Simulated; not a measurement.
Input file for the unnamed code:

Unnamed-code input:
```yaml
crystal:
  lattice:
    - [3.3149313867, 0.0, 0.0]
    - [-1.6574656933, 2.8708147927, 0.0]
    - [0.0, 0.0, 13.7195813801]
  atoms:
    - { symbol: W, position: [0.6666666667, 0.3333333333, 0.75] }
    - { symbol: W, position: [0.3333333333, 0.6666666667, 0.25] }
    - { symbol: Se, position: [0.3333333333, 0.6666666667, 0.8710920541] }
    - { symbol: Se, position: [0.6666666667, 0.3333333333, 0.1289079459] }
    - { symbol: Se, position: [0.6666666667, 0.3333333333, 0.3710920541] }
    - { symbol: Se, position: [0.3333333333, 0.6666666667, 0.6289079459] }
kpoints:
  mp_grid: { grid: [10, 10, 2] }
  band_path:
    path:
      - [[0.0, 0.0, 0.0], [0.5, 0.0, 0.0], [0.3333333333, 0.3333333333, 0.0], [0.0, 0.0, 0.0], [0.0, 0.0, 0.5], [0.5, 0.0, 0.5], [0.3333333333, 0.3333333333, 0.5], [0.0, 0.0, 0.5]]  # Γ-M-K-Γ-A-L-H-A
      - [[0.5, 0.0, 0.5], [0.5, 0.0, 0.0]]  # L-M
      - [[0.3333333333, 0.3333333333, 0.5], [0.3333333333, 0.3333333333, 0.0]]  # H-K
      - [VBM, CBM]
    npoints: 12
hamiltonian:
  xc: r2scan
  pseudopotentials: { paw: { folder: ./paw }, kind: paw }
scf:
  n_extra_bands: 12
  convergence: { dr2_threshold: 0.0000000001 }
  occupations: { method: fixed }
checkpoint: { write: static.run }
output:
  forces: true
  stress: true
  eigenvalues: true
  cutoff_correction: 700 eV
  dos:
    e_range: [-15.0, 12.0]
    de: 0.05
    nscf_kmesh: { grid: [15, 15, 3] }
    projected: { site_lists: { cell: [Se, W] } }
```

Output (shortened):

```
Pseudopotentials: kind: paw
Pseudopotential: W, paw, valence charge 14
Pseudopotential: Se, paw, valence charge 16
Functional definition: r2SCAN
Crystal: 6 atoms, lattice volume = 130.563 Å³
Basis set: ecut = 500 eV, 3291 PW (Γ), exchange–correlation on 100×100×432 points (64 copies of the dense FFT grid, shifted against one another)
Bands: 58, of which v1, the nominal top of the filled ones, is band 46 counted from 1 (45 counted from 0)
Symmetry: 24 space group operations
Space group: P63/mmc (ITA 194), of the structure as read, at distance tolerance 5.1e-5 Å
k-points: 28 of 200
PAW frozen core: W, regenerated for the run's functional
PAW frozen core: Se, regenerated for the run's functional
Initial density: superposition of atomic densities (chi_scale 0.1, normalization cell, long waves kept (reshape's long-wave potential 0.05 eV rms))
Initial wavefunctions: pseudopotential atomic-orbital guess
Eigensolver: davidson
Functional: x = r2scan, c = r2scan; τ floored in thin density (d = 2e-4 eV/Å³)
SCF iter   1: F=—  HF=-42713.159631 eV  |F-HF|=—  |Δ(HF+E_count)|=         —  Δρ=3.31e-2  dr2=3.96e0  dr2_τ=8.20e-2  ethr=3.10e-3  ⟨swp⟩=5.0  Hψ=5036  notcnv=0  defer=236
all-band conjugate gradients solve this SCF's bands
preconditioner: auto → Resta (q_TF=auto, 2.574 Å⁻¹)
SCF iter   2: F=—  HF=-42712.815100 eV  |F-HF|=—  |Δ(HF+E_count)|=   3.45e-1  Δρ=2.22e-2  dr2=6.82e-1  dr2_τ=4.43e-2  ethr=3.10e-3  ⟨swp⟩=2.0  Hψ=2123  notcnv=0  defer=191
SCF iter   3: F=—  HF=-42712.768632 eV  |F-HF|=—  |Δ(HF+E_count)|=   4.65e-2  Δρ=9.33e-3  dr2=2.68e-1  dr2_τ=3.67e-2  ethr=7.41e-4  ⟨swp⟩=2.1  Hψ=2079  notcnv=0  defer=246
SCF iter   4: F=—  HF=-42712.750769 eV  |F-HF|=—  |Δ(HF+E_count)|=   1.79e-2  Δρ=2.37e-3  dr2=8.96e-3  dr2_τ=2.54e-4  ethr=2.91e-4  ⟨swp⟩=2.0  Hψ=1980  notcnv=0  defer=256
SCF iter   5: F=—  HF=-42712.751260 eV  |F-HF|=—  |Δ(HF+E_count)|=   4.91e-4  Δρ=9.96e-4  dr2=1.78e-3  dr2_τ=4.79e-5  ethr=9.74e-6  ⟨swp⟩=2.0  Hψ=3021  notcnv=0  defer=277
SCF iter   6: F=—  HF=-42712.751581 eV  |F-HF|=—  |Δ(HF+E_count)|=   3.21e-4  Δρ=3.95e-4  dr2=2.11e-4  dr2_τ=4.59e-6  ethr=1.93e-6  ⟨swp⟩=2.0  Hψ=2777  notcnv=0  defer=277
SCF iter   7: F=—  HF=-42712.751694 eV  |F-HF|=—  |Δ(HF+E_count)|=   1.13e-4  Δρ=8.45e-5  dr2=8.50e-6  dr2_τ=7.22e-7  ethr=2.29e-7  ⟨swp⟩=3.0  Hψ=2604  notcnv=0  defer=256
SCF iter   8: F=—  HF=-42712.751699 eV  |F-HF|=—  |Δ(HF+E_count)|=   5.33e-6  Δρ=2.89e-5  dr2=8.63e-7  dr2_τ=2.57e-8  ethr=9.24e-9  ⟨swp⟩=2.0  Hψ=2718  notcnv=0  defer=138
SCF iter  11: F=-42712.751760 eV  HF=-42712.751760 eV  |F-HF|=2.91e-11  |Δ(HF+E_count)|=   1.16e-9  Δρ=3.52e-7  dr2=7.87e-11  dr2_τ=5.12e-12  ethr=1.00e-12  ⟨swp⟩=11.2  Hψ=9316  notcnv=0
SCF 1 converged in 11 iterations: F = -42712.751760 eV  dr2 = 7.87e-11
NSCF: frozen V_eff on 28 k-points
NSCF: frozen V_eff on 28 k-points
NSCF: frozen V_eff on 28 k-points
NSCF: frozen V_eff on 5 k-points
NSCF: frozen V_eff on 13 k-points
NSCF: frozen V_eff on 13 k-points
NSCF: frozen V_eff on 8 k-points
NSCF: frozen V_eff on 16 k-points
NSCF: frozen V_eff on 7 k-points
NSCF: frozen V_eff on 5 k-points
NSCF: frozen V_eff on 13 k-points
NSCF: frozen V_eff on 5 k-points
NSCF: frozen V_eff on 124 k-points
NSCF: frozen V_eff on 54 k-points
SCF converged after 11 iterations
Free energy (F): -42712.751760 eV
Harris-Foulkes:  -42712.751760 eV  (|F-HF|=2.91e-11)
Internal energy: -42712.751760 eV  (E = F + TS)
E sigma→0 (E₀):  -42712.751760 eV
Estimated correction to a cutoff of 700 eV: -0.006379 eV
Fermi energy:    11.078453 eV
--- Per-component energies (eV) ---
  E_band       = -1913.215437
  E_kinetic    = 1290.685149
  E_local      = -13488.156784  (includes V_loc(G=0)·N_el)
  E_nonlocal   = -1465.880369
  E_hartree    = 6869.369470
  E_xc         = -825.604980
  E_vxc        = -896.308212  (∫ρ·V_xc dr)
  E_paw        = -25781.692474  (= ΣΔE_a)
  E_vpaw       = -1138.174640  (= ΣTr[D̂ρ^β])
  E_aug_tail   = 0.000093  (compensation charges beyond the density's cutoff)
  E_vtau       = 45.880596  (kinetic-family band-sum trace: ∫τ·v_τ [+ j·A + Jᵃ·Aᵃ] dr)
  E_ewald      = -9303.236519
  E_core_change = -8.235348  (= ΣΔE_core)
  E_smearing   =  0.000000  (= −TS)
  E_closure    = 0.000000  (closes the sum)
  Σ components = -42712.751760   (vs F -42712.751760, Δ=0.00e0)
  [band-id]    e_kinetic+e_local+e_nonlocal+2·e_hartree+e_vxc+e_vpaw+e_augmentation_tail+e_vtau = -1913.215226   (vs E_band -1913.215437, Δ=2.11e-4)
--- Forces (eV/Å), atoms counted from 1 ---
  atom   1  W      0.00000000     0.00000000     0.00000000
  atom   2  W      0.00000000     0.00000000     0.00000000
  atom   3  Se     0.00000000     0.00000000     0.00032346
  atom   4  Se     0.00000000     0.00000000    -0.00032346
  atom   5  Se     0.00000000     0.00000000     0.00032346
  atom   6  Se     0.00000000     0.00000000    -0.00032346
  max |Σ_I F_I| component: 3.47e-18 eV/Å
--- Stress (GPa, compression-positive) ---
       -0.000278       0.000000       0.000000
        0.000000      -0.000278       0.000000
        0.000000       0.000000      -0.001046
  P = ⅓ Tr σ = -0.0005 GPa (-0.005 kbar)
  The stress holds the Pulay correction. Without it, at fixed plane waves, as pw.x and ABINIT print it: P = -0.0199 GPa
  The stress includes an estimate of the error left by incomplete SCF convergence (largest component -0.0001 GPa).
--- Band table (eV; the first three rows and the last of 28) ---
  k-point 0: bands = ["-65.0799", "-65.0799", "-37.5517", "-37.5517", "-37.5517", "-37.5517", "-37.5510", "-37.5510", "-37.5510", "-37.5510", "-37.5197", "-37.5197", "-37.5197", "-37.5197", "-37.5183", "-37.5183", "-37.5182", "-37.5182", "-37.5057", "-37.5056", "-37.5030", "-37.5029", "-28.6726", "-28.6726", "-28.5668", "-28.5668", "-28.5668", "-28.5668", "-4.5898", "-4.4767", "-3.2708", "-3.0711", "4.1021", "4.7738", "7.8430", "8.3083", "8.3083", "8.3161", "8.3161", "9.4693", "9.4693", "9.4929", "9.4929", "9.5846", "10.2390", "11.0785", "13.9320", "13.9320", "13.9548", "13.9548", "14.0722", "14.0722", "14.1676", "14.1676", "15.9988", "16.6479", "19.1771", "19.6650"]
  k-point 1: bands = ["-65.0799", "-65.0799", "-37.5517", "-37.5517", "-37.5517", "-37.5517", "-37.5510", "-37.5510", "-37.5510", "-37.5510", "-37.5197", "-37.5197", "-37.5197", "-37.5197", "-37.5183", "-37.5183", "-37.5183", "-37.5183", "-37.5056", "-37.5056", "-37.5030", "-37.5030", "-28.6726", "-28.6726", "-28.5668", "-28.5668", "-28.5668", "-28.5668", "-4.5368", "-4.5368", "-3.1680", "-3.1680", "4.4011", "4.4011", "8.3122", "8.3122", "8.3122", "8.3122", "8.5732", "8.5732", "9.4811", "9.4811", "9.4811", "9.4811", "10.8341", "10.8341", "13.9392", "13.9392", "13.9392", "13.9392", "14.1241", "14.1241", "14.1241", "14.1241", "16.3373", "16.3373", "19.4541", "19.4541"]
  k-point 2: bands = ["-65.0789", "-65.0789", "-37.5516", "-37.5516", "-37.5513", "-37.5513", "-37.5511", "-37.5511", "-37.5506", "-37.5505", "-37.5198", "-37.5198", "-37.5198", "-37.5197", "-37.5186", "-37.5185", "-37.5183", "-37.5183", "-37.5055", "-37.5054", "-37.5028", "-37.5027", "-28.6678", "-28.6678", "-28.5894", "-28.5894", "-28.5720", "-28.5720", "-4.4366", "-4.3241", "-3.1927", "-3.0006", "4.2959", "4.9662", "7.6507", "7.8657", "7.8809", "8.4503", "8.4627", "8.7158", "9.2169", "9.2448", "9.4292", "9.9609", "10.2420", "10.8806", "13.5372", "13.6770", "13.7605", "13.7900", "13.8722", "13.9869", "14.1771", "14.2323", "16.7641", "17.3695", "19.4262", "20.1607"]
  k-point 27: bands = ["-65.0684", "-65.0684", "-37.5503", "-37.5503", "-37.5490", "-37.5490", "-37.5480", "-37.5480", "-37.5480", "-37.5480", "-37.5218", "-37.5218", "-37.5206", "-37.5206", "-37.5195", "-37.5195", "-37.5194", "-37.5194", "-37.5034", "-37.5034", "-37.5005", "-37.5005", "-28.7513", "-28.7513", "-28.6999", "-28.6999", "-28.6175", "-28.6175", "-2.2640", "-2.2640", "-2.0847", "-2.0847", "5.2397", "5.2397", "5.3605", "5.3605", "6.5445", "6.5445", "6.8807", "6.8807", "7.4707", "7.4707", "8.4699", "8.4699", "10.7130", "10.7130", "12.6752", "12.6752", "13.9275", "13.9275", "14.4003", "14.4003", "15.8806", "15.8806", "17.2970", "17.2970", "18.0171", "18.0171"]
  band table: 58 of 58 bands, residual norms ≤ 1.0e-3 eV
```

Cost: very roughly 2.4 core-minutes on shared cores.

Space group P6_3/mmc. The cell was relaxed with r²SCAN under the symmetry of its start. The run is not spin-polarised. A crystal of weakly bound layers computed without a dispersion correction: the cell and the soft elastic constants depend strongly on that. Spin–orbit coupling is left out wherever it is not named.

Potentials: the earlier of the program's two PAW sets. The files were generated under PBE; for other functionals the program regenerates the frozen cores, and for LDA and PBEsol the local potential too.

The unnamed code is a plane-wave DFT program.
